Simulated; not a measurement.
An input (plane waves, PAW) for WC-type PaTe that has something wrong with it:

```yaml
crystal:
  lattice:
    - [3.79728248122, 0.0, 0.0]
    - [-1.89864124061, 3.288543094082, 0.0]
    - [0.0, 0.0, 4.5051170256]
  atoms:
    - { symbol: Pa, position: [-3.700743415525e-17, 0.0, 0.0], spin: 2.0 }
    - { symbol: Te, position: [0.6666666666667, 0.3333333333333, 0.5] }
basis:
  ecutwfc: 420
  ecutrho_ratio: 4
kpoints:
  mp_grid: { grid: [10, 10, 8] }
hamiltonian:
  xc: pbe
scf:
  occupations: { method: gaussian, width: 0.05 }
  NELM: 0.3
  max_iter: 75
output:
  forces: true
  stress: true
magnetization:
  spin_polarized: true
```

Launched as:
```sh
dft run input.yaml --threads 2 --pin off --max-ram 3072MiB --backend cpu --events-out ev --progress --plain --runs-dir out
```

**Question.** What is wrong with it?

**Answer.** A keyword of another program. Against the sound input: scf.NELM: 0.3 (the cap on iterations is only a precaution).

What the program printed:

```
Error: YAML parse error: error: line 18 column 3: unknown field `NELM`, expected one of max_iter, algorithm, n_extra_bands, self_checks, convergence, lower_state_search, omitted_lower_state_checks, lower_solution_reach, mixing, occupations, eigensolver, initial_density, exx
  --> <input>:18:3
   |
```

The input was refused before any iteration. Run time: 0.02 s on 2 threads of Arm Neoverse V2, on a shared host, peak memory 0.021 GiB. The run before the change (PBE, 420 eV, 10×10×8 mesh) gave:

```tsv
run	P (GPa)	gap on the mesh (eV)	cell moment (μB)	largest force component (eV/Å)
sound	0.0	metal	1.08	0.000
```

The two runs also differ in their start: the sound one had the moments 0.87, 0.00 μB typed, and went on from the state of an earlier run.

This is a trial structure: such lanthanide and actinide compounds mostly take the rock-salt structure.

Of that run: The run wasn't fully tested for a lower electronic state.
